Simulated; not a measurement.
**Two-dimensional NiSb2, first-principles data**

NiSb2:
```
NiSb2
1.0
    6.40112     0.00000     0.00000
    0.00000     6.40112     0.00000
    0.00000     0.00000    26.00000
Ni Sb
2 4
Direct
  0.00000   0.00000   0.50000
  0.50000   0.50000   0.50000
  0.15094   0.65094   0.50000
  0.84906   0.34906   0.50000
  0.65094   0.84906   0.50000
  0.34906   0.15094   0.50000
```
The layer is periodic in x and y and isolated along z.

Method: r²SCAN+D4 in a plane-wave PAW code. Lattice and atoms are relaxed at this level; other levels are named.

Structure:

* **In-plane lattice**: a = 6.401 Å
* **Distance between the outermost nuclei**: 0.00 Å

Electronic structure:

Electronic character: metallic
Work function: 5.05 eV
Gap with spin–orbit coupling: none

Charges:

- Bader charges: Ni -0.15, Sb +0.08 e

Space group P4/mbm (planar pentagonal (Cairo)-type). The layer was typed in or built on a layer type; whether it exists free-standing was not checked. It is flat by the symmetry kept. Symmetry was held in the r²SCAN+D4 relaxation; whether a distortion lowers the energy is not shown. No spin polarisation was allowed. Scalar-relativistic: spin–orbit coupling is off unless named, which matters more the heavier the elements.

Potentials: the later of the program's two PAW sets.
